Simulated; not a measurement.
MgIn$_{2}$O$_{4}$:
```
CELL_PARAMETERS angstrom
     -2.38544     2.38544     4.94815
      2.38544    -2.38544     4.94815
      2.38544     2.38544    -4.94815
ATOMIC_POSITIONS crystal
  In 0.50000 0.50000 0.00000
  In 0.25000 0.75000 0.50000
  Mg 0.00000 0.00000 0.00000
  O  0.32926 0.84556 0.95299
  O  0.89257 0.37627 0.04701
  O  0.15444 0.10743 0.48370
  O  0.62373 0.67074 0.51630
```

The unnamed program at the PBEsol level (PAW) gives a gap of 1.40 eV without spin–orbit coupling, maximum at X, minimum at Γ.

Task: What happens when spin–orbit coupling is switched on?

Result: The gap hardly moves, to 1.40 eV; maximum on the X–P line, 67 % of the way from X, minimum at Γ.

Space group I-4. The cell is a constructed one: a structure type filled with these elements; neither database checked (COD, Materials Project) lists it. Whether it is the stable phase at ambient conditions was not checked. Symmetry was held in the PBEsol relaxation. At this level the phase is mechanically unstable.

Potentials: the earlier of the program's two PAW sets. The files were generated under PBE; for other functionals the program regenerates the frozen cores, and for LDA and PBEsol the local potential too.
